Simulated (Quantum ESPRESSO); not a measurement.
# Band energies of CsICl2 at -1.5 % isotropic strain

```xyz
4
Lattice="3.0591 1.7662 4.0404 -3.0591 1.7662 4.0404 0.0000 -3.5323 4.0404" Properties=species:S:1:pos:R:3 pbc="T T T"
Cl     0.0000     0.0000     8.5929
Cl     0.0000     0.0000     3.5284
I      0.0000     0.0000     6.0607
Cs     0.0000     0.0000     0.0000
```

PBEsol (Quantum ESPRESSO, PseudoDojo norm-conserving, 70 Ry, scalar-relativistic); path ΓLB1,BZΓX,QFP1Z,LP; energies in eV from the valence-band maximum.

```
k (1/Å)  point  band 11  band 12  band 13  band 14  band 15  band 16  band 17  band 18
-------  -----  -------  -------  -------  -------  -------  -------  -------  -------
0.00         Γ    -2.46    -1.78    -1.78    -1.13    -1.13     2.67     4.95     5.09
0.32              -2.25    -1.92    -1.82    -1.31    -0.70     2.45     5.76     5.79
0.65         L    -1.99    -1.90    -1.81    -1.49    -0.30     2.27     6.70     6.80
0.77              -2.09    -1.93    -1.68    -1.41    -0.29     2.27     6.60     6.66
1.13              -2.01    -1.89    -1.54    -0.67    -0.25     2.27     5.84     6.19
1.25        B1    -1.95    -1.85    -1.56    -0.44    -0.22     2.29     5.97     6.44
1.25         B    -1.95    -1.85    -1.56    -0.44    -0.22     2.29     5.97     6.44
1.53              -1.75    -1.62    -1.54    -0.18    -0.16     2.32     6.50     6.82
1.67         Z    -1.73    -1.53    -1.53    -0.16    -0.16     2.32     6.48     7.13
2.01              -1.92    -1.54    -1.54    -0.62    -0.62     2.20     5.75     6.43
2.34              -2.34    -1.72    -1.72    -1.11    -1.11     2.51     5.06     5.19
2.45         Γ    -2.46    -1.78    -1.78    -1.13    -1.13     2.67     4.95     5.09
2.76              -2.44    -2.05    -1.75    -1.11    -0.90     2.62     5.42     5.84
3.06              -2.21    -2.05    -1.56    -0.97    -0.41     2.50     5.82     6.22
3.27         X    -2.27    -2.03    -1.53    -0.89    -0.12     2.47     5.60     5.70
3.27         Q    -2.27    -2.03    -1.53    -0.89    -0.12     2.47     5.60     5.70
3.48         F    -2.23    -1.98    -1.59    -0.86     0.00     2.46     5.30     5.61
3.82        P1    -1.88    -1.82    -1.60    -0.36    -0.20     2.30     6.06     6.33
3.91              -1.79    -1.78    -1.57    -0.26    -0.18     2.31     6.27     6.77
4.19         Z    -1.73    -1.53    -1.53    -0.16    -0.16     2.32     6.48     7.13
4.19         L    -1.99    -1.90    -1.81    -1.49    -0.30     2.27     6.70     6.80
4.43              -2.08    -1.83    -1.72    -1.06    -0.29     2.45     6.37     6.75
4.75         P    -1.88    -1.82    -1.60    -0.36    -0.20     2.30     6.06     6.33
```

The PBEsol gap is indirect, 2.09 eV, from F to 57 % of the way from Z to Γ; the smallest direct gap is 2.43 eV.

Spin-orbit coupling is left out, which matters for elements this heavy: edges can move by tenths of an eV.

Geometry strained from the cell relaxed with PBEsol, atoms relaxed again.
